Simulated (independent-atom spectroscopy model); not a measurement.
Simulated: angle-resolved photoelectron peak ratio of a uniform film on a substrate, with effective attenuation lengths from TPP-2M inelastic mean free paths (nominal band gaps) corrected for elastic scattering by the single-scattering albedo, Dirac-Hartree-Slater cross sections, magic-angle geometry in the dipole approximation. Angles are from the surface normal. Film V (6.09 g/cm³) on SiO₂ (2.2 g/cm³), photon energy 1486.7 eV, peaks V 2p3/2 (film) and O 1s (substrate).

Attenuation lengths: 1.48 nm for the film peak in the film, 1.46 nm for the substrate peak in the film and 2.59 nm in the substrate.

Q: The model is R = R∞·[1 − exp(−d/(L_f cos θ))]/exp(−d/(L_s cos θ)), with L_f and L_s the lengths of the film and substrate peaks in the film, and R∞ = 1.988 the ratio of the two bulk signals. How thick is the film?

```
emission angle (°)  film/substrate ratio
                 0                 0.765
                10                 0.778
                20                 0.823
                30                 0.907
                40                  1.05
                45                  1.16
                50                  1.31
                55                  1.52
```

A: d = 0.48 nm. At normal emission 1 − exp(−d/L_f) = 0.277 and exp(−d/L_s) = 0.719, which gives R ≈ 0.765.
